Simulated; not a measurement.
Zr2Ir, in the lowest of the structures calculated here: I4/mcm (No. 140), tI12; a = b = 6.463 Å, c = 5.650 Å, α = β = γ = 90.00°; Zr 8h (0.331, 0.169, 0.000); Ir 4a (0.000, 0.000, 0.250). Method: PBEsol (plane waves to 420 eV, PAW, scalar-relativistic). Element references, the lowest calculated here: Zr (P6/mmm, not the ambient form), Ir (Fm-3m).

Total energies (eV/atom, σ → 0; comparable only within this code, potentials and settings):

| phase | E (eV/atom) |
|---|---|
| Zr2Ir (I4/mcm) | -6686.100 |
| Zr (P6/mmm) | -4128.645 |
| Ir (Fm-3m) | -11799.034 |
| ZrIr (Pm-3m) | -7964.594 |

What is the formation energy of this I4/mcm form of Zr2Ir from the elements?

E_f = -6686.100 − [2 × (-4128.645) + 1 × (-11799.034)] / 3 = -0.66 eV/atom (-2.0 eV per formula unit).

Is it stable against the other phases calculated?

Yes: the most favourable decomposition, Zr2Ir → ZrIr + Zr (ZrIr Pm-3m, Zr P6/mmm), costs 0.16 eV/atom.

Over what range of chemical potentials is Zr2Ir stable among the phases calculated here? Give the corners of its window as Δμ = μ − μ(element).


```csv
in equilibrium with,Δμ(Ir) (eV),Δμ(Zr) (eV)
Zr,-1.97,0.00
ZrIr,-1.04,-0.47
```

At every corner Σ nΔμ equals the formation energy, about -2.0 eV per formula unit; the corners carry the error of several atoms' energies, a few 0.01 eV.

Hull of the energies calculated here, no anion corrections, zero temperature, no zero-point energy; an uncalculated phase could lie lower. Values are rounded to 0.01 eV/atom. Spin-orbit coupling is missing from these energies, which matters for elements this heavy. The compounds carry no spin polarisation.
